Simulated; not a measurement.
A plane-wave DFT run (scalar-relativistic PAW potentials unless the input names others): input and command.

```yaml
crystal:
  lattice:
    - [3.4109880121, 0.0, 0.0]
    - [0.0, 3.4109880121, 0.0]
    - [0.0, 0.0, 3.419724922]
  atoms:
    - { symbol: Cd, position: [0.0, 0.0, 0.0] }
    - { symbol: Pd, position: [0.5, 0.5, 0.5] }
    - { symbol: H, position: [0.5, 0.5, 0.0] }
basis:
  ecutwfc: 420
kpoints:
  mp_grid: { grid: [10, 10, 10] }
  KSPACING: 60
hamiltonian:
  xc: pbe
scf:
  occupations: { method: gaussian, width: 0.1 }
  max_iter: 100
output:
  forces: true
  eigenvalues: true
  stress: true
```

```bash
dft run input.yaml --threads 2 --pin off --max-ram 5120MiB --backend cpu --events-out ev --progress --plain --runs-dir out
```

Question: What is wrong with this input?

Answer: The program refuses it, because of a keyword of another program (kpoints.KSPACING: not typed → 60). Without that key it is accepted.

Abridged log:
```
Error: YAML parse error: error: line 14 column 3: unknown field `KSPACING`, expected one of mp_grid, list, band_path, initial_grid, further_shifts
  --> <input>:14:3
   |
12 | kpoints:
13 |   mp_grid: { grid: [10, 10, 10] }
14 |   KSPACING: 60
   |   ^ unknown field `KSPACING`, expected one of mp_grid, list, band_path, initial_grid, further_shifts
15 | hamiltonian:
16 |   xc: pbe
   |
```